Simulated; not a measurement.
**Is this MnInCu stable against decomposition?**

Computed with an electronic-structure code, DFT PBE, scalar-relativistic, plane waves, PAW. Settings: cutoff 420 eV, Γ-centred meshes spaced at most about 0.3 Å⁻¹, and about 0.25 Å⁻¹ or finer for metals (2π included), Gaussian smearing. Spin is collinear in cells that carry moments; the others ran without spin or lost their moments.

Energies over the elements count from the elements' standard structures at the same level, with no fitted energy shifts.

All energies are static (0 K, no zero-point motion). Another magnetic order may lie lower.

The competitors are the elements and 12 reference phases of this chemical system (from databases or known types, among them In2Cu, In3Cu, In3Cu7, In7Cu10, InCu, InCu2, InCu3, Mn4Cu), relaxed at the same level; some compounds that the Crystallography Open Database lists (In4Cu9) aren't among them, so the margin is a lower bound.

The candidate was reached from: random cell.

```
Mn In Cu
1.0
     3.67254    0.00000    0.00000
     0.00000    3.67254    0.00000
     0.00000    0.00000    4.91460
Mn In Cu
1 1 1
Direct
  0.50000 0.50000 0.50000
  0.00000 0.00000 0.00000
  0.50000 0.50000 0.00000
```

Question: Where does it stand against these competitors?

Answer: Not stable. Its formation energy is 0.721 eV/atom. The lowest competing mixture at this composition is this:

```tsv
phase	space group	source	share of atoms	ΔE_f (eV/atom)
Mn	-	element	0.3333	0.000
In	-	element	0.1000	-0.0017
In7Cu10	C2/m (No. 12)	Materials Project	0.5667	-0.012
```

The lowest database cell of In (-0.0017) lies slightly below the reference, hence the non-zero entry.

The mixture lies at -0.007 eV/atom, and the candidate lies at least 0.73 eV/atom above it. The candidate matches no cell in the subsets of the Crystallography Open Database and the Materials Project at hand. The margin is far too high for a likely synthesis. It carries parallel moments up to 4.0 μB.
